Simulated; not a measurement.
SiC with Bi replacing C: gradients before and after relaxing the atoms

Start: a supercell of SiC (space group P6_3mc) built from a structure deposited in the COD (the entry's cell lengths or inner coordinates differ somewhat from later room-temperature determinations), with all atoms left at the host's positions.

Space group P3m1 (No. 156); a = 6.1900, c = 15.1700 Å, γ = 120.00°.

| site | Wyckoff | site symmetry | x | y | z |
| --- | --- | --- | --- | --- | --- |
| Si1 | 1a | 3m. | 0.0000 | 0.0000 | 0.1250 |
| Si2 | 3d | .m. | 0.0000 | 0.5000 | 0.1250 |
| Si5 | 1a | 3m. | 0.0000 | 0.0000 | 0.6250 |
| Si6 | 3d | .m. | 0.0000 | 0.5000 | 0.6250 |
| Si9 | 3d | .m. | 0.1667 | 0.3333 | 0.2917 |
| Si11 | 1c | 3m. | 0.6667 | 0.3333 | 0.2917 |
| Si13 | 3d | .m. | 0.3333 | 0.1667 | 0.7917 |
| Si14 | 1b | 3m. | 0.3333 | 0.6667 | 0.7917 |
| Si17 | 3d | .m. | 0.1667 | 0.3333 | 0.9583 |
| Si19 | 1c | 3m. | 0.6667 | 0.3333 | 0.9583 |
| Si21 | 3d | .m. | 0.3333 | 0.1667 | 0.4583 |
| Si22 | 1b | 3m. | 0.3333 | 0.6667 | 0.4583 |
| Bi | 1a | 3m. | 0.0000 | 0.0000 | 0.0000 |
| C26 | 3d | .m. | 0.0000 | 0.5000 | 0.0000 |
| C29 | 1a | 3m. | 0.0000 | 0.0000 | 0.5000 |
| C30 | 3d | .m. | 0.0000 | 0.5000 | 0.5000 |
| C33 | 3d | .m. | 0.1667 | 0.3333 | 0.1667 |
| C35 | 1c | 3m. | 0.6667 | 0.3333 | 0.1667 |
| C37 | 3d | .m. | 0.3333 | 0.1667 | 0.6667 |
| C38 | 1b | 3m. | 0.3333 | 0.6667 | 0.6667 |
| C41 | 3d | .m. | 0.1667 | 0.3333 | 0.8333 |
| C43 | 1c | 3m. | 0.6667 | 0.3333 | 0.8333 |
| C45 | 3d | .m. | 0.3333 | 0.1667 | 0.3333 |
| C46 | 1b | 3m. | 0.3333 | 0.6667 | 0.3333 |

One atom of each set is listed.

Level of theory: DFT, PBE, plane waves and PAW, scalar-relativistic, 420 eV cutoff, Γ-centred 4×4×2 k-points, Fermi–Dirac smearing 0.01 eV, cell charge -1.

The largest force at the start is 25 eV/Å. Relaxing the ions at fixed cell moves them by 0.505 Å at most (atom 18, Si) and 0.162 Å rms.

| site | moved (Å) | first shell before | first shell after | V_zz before (10²¹ V/m²) | η before |
| --- | --- | --- | --- | --- | --- |
| Si1 | 0.450 | 3 C at 1.90 Å, 1 Bi at 1.90 Å | 3 C at 1.87 Å | -2.49 | 0.00 |
| Si2 | 0.047 | 4 C at 1.90 Å | 4 C at 1.88–1.90 Å | 0.16 | 0.03 |
| Si6 | 0.035 | 4 C at 1.90 Å | 4 C at 1.87–1.89 Å | -0.10 | 0.01 |
| Si9 | 0.101 | 4 C at 1.90 Å | 4 C at 1.86–1.89 Å | 0.38 | 0.09 |
| Si11 | 0.035 | 4 C at 1.90 Å | 4 C at 1.88–1.89 Å | 0.29 | 0.00 |
| Si13 | 0.047 | 4 C at 1.90 Å | 4 C at 1.87–1.91 Å | -0.15 | 0.69 |
| Si14 | 0.156 | 4 C at 1.90 Å | 4 C at 1.86–1.87 Å | -0.052 | 0.00 |
| Si17 | 0.505 | 3 C at 1.90 Å, 1 Bi at 1.90 Å | 3 C at 1.88–1.89 Å, 2 Si at 2.32 Å; also 1 Bi at 2.38 Å | -2.55 | 0.18 |
| Si19 | 0.035 | 4 C at 1.90 Å | 4 C at 1.87–1.93 Å | -0.24 | 0.00 |
| Si22 | 0.057 | 4 C at 1.90 Å | 4 C at 1.84–1.88 Å | 0.091 | 0.00 |
| Bi | 0.036 | 4 Si at 1.90 Å | 4 Si at 2.38 Å | 2.12 | 0.00 |
| C26 | 0.076 | 4 Si at 1.90 Å | 4 Si at 1.87–1.89 Å | 0.21 | 0.33 |
| C33 | 0.146 | 4 Si at 1.90 Å | 4 Si at 1.86–1.90 Å | -0.15 | 0.70 |
| C38 | 0.116 | 4 Si at 1.90 Å | 4 Si at 1.86–1.88 Å | 0.082 | 0.00 |
| C41 | 0.170 | 4 Si at 1.90 Å | 4 Si at 1.87–1.88 Å | 0.23 | 0.19 |
| C46 | 0.112 | 4 Si at 1.90 Å | 4 Si at 1.84–1.87 Å | 0.050 | 0.00 |

(1) What are V_zz and η after the relaxation?

Results:

(1) 

```json
{"site": "Si1", "V_zz after": "1.39", "η after": "0.00", "change of V_zz": "+3.88"}
{"site": "Si2", "V_zz after": "0.59", "η after": "0.84", "change of V_zz": "–"}
{"site": "Si6", "V_zz after": "-0.32", "η after": "0.62", "change of V_zz": "-0.22"}
{"site": "Si9", "V_zz after": "0.60", "η after": "0.53", "change of V_zz": "–"}
{"site": "Si11", "V_zz after": "-0.44", "η after": "0.00", "change of V_zz": "-0.73"}
{"site": "Si13", "V_zz after": "0.59", "η after": "0.90", "change of V_zz": "+0.74"}
{"site": "Si14", "V_zz after": "0.48", "η after": "0.00", "change of V_zz": "+0.53"}
{"site": "Si17", "V_zz after": "-1.78", "η after": "0.83", "change of V_zz": "+0.77"}
{"site": "Si19", "V_zz after": "0.88", "η after": "0.00", "change of V_zz": "+1.12"}
{"site": "Si22", "V_zz after": "-0.45", "η after": "0.00", "change of V_zz": "-0.54"}
{"site": "Bi", "V_zz after": "14.86", "η after": "0.00", "change of V_zz": "+12.74"}
{"site": "C26", "V_zz after": "-1.14", "η after": "0.68", "change of V_zz": "-1.35"}
{"site": "C33", "V_zz after": "0.69", "η after": "0.83", "change of V_zz": "–"}
{"site": "C38", "V_zz after": "-0.67", "η after": "0.00", "change of V_zz": "-0.75"}
{"site": "C41", "V_zz after": "-0.33", "η after": "0.22", "change of V_zz": "-0.56"}
{"site": "C46", "V_zz after": "-0.49", "η after": "0.00", "change of V_zz": "-0.54"}
```

The largest change of V_zz along a kept axis is on Bi, from 2.12 to 14.86. Small gradients that grow severalfold: C26 (0.21 to -1.14). Where |V_zz| stays above 0.1 and the axes keep their order, η moves most on Si17, from 0.18 to 0.83. On C41 V_xx and V_yy change places (or their axes turn by over 50°), so the two values of η hide a larger change. V_zz changes sign on Si1 (same axis), Si11 (same axis), Si19 (same axis), C41 (axis turned by 20°), C26 (same axis), Si13 (axis turned by 32°), Si22 (same axis), C38 (same axis) and 5 more sites (not all in the table). On Si9, Si2, C33, Si21 (not all in the table) the largest principal value lies along another axis in the second run, so the two V_zz can't be compared directly. The table leaves out 8 of the 24 sites, with |V_zz| up to 0.29; their tensors move by 0.36 at most along any direction. The statements above cover all sites. The host's own positions weren't relaxed first, so part of the change far from the defect can be the host's relaxation.

The run isn't spin-polarised, and a state with spin may lie lower. The defect repeats with the cell of 48 atoms, so it feels its images: sites between two images don't show the values beside a lone defect, and zeros or small values of η there can come from the images' arrangement. C and Si carry a gradient in the pure host already, so the values there aren't the defect's effect alone. A uniform background compensates the cell's charge. The defect cell has no gap above 0.1 eV on its mesh, so the values can hang on the smearing and the k-mesh. Spin–orbit coupling is left out, which by the program's warning shifts gradients at and beside heavy atoms such as Bi by some per cent, and by up to a factor of two.
Before: The cell keeps the host's lattice, where the PBE pressure is 19 GPa (in a charged cell this depends on the convention for the mean potential). The neighbours have not yet relaxed around the defect (largest force 25 eV/Å), so the values at and beside it are those of a strained start, not of the defect in a real crystal.
After: The relaxation keeps the site symmetry 3m of the start, so the impurity can move only along its axis; a distortion that would localise the partly filled state isn't explored. The cell keeps the host's lattice, where the PBE pressure is 10 GPa (in a charged cell this depends on the convention for the mean potential).

Timing: of two timed runs behind this (inputs of 48 atoms), the shorter needed 2.2 min of wall time and the longer 8.7 min, on one thread of Arm Neoverse V1. Launch command: `dft run input.yaml --threads 1 --pin off --max-ram 3072MiB --backend cpu --events-out ev --progress --plain --runs-dir out`. The machines were shared, so the times are rough. The program was a development build.
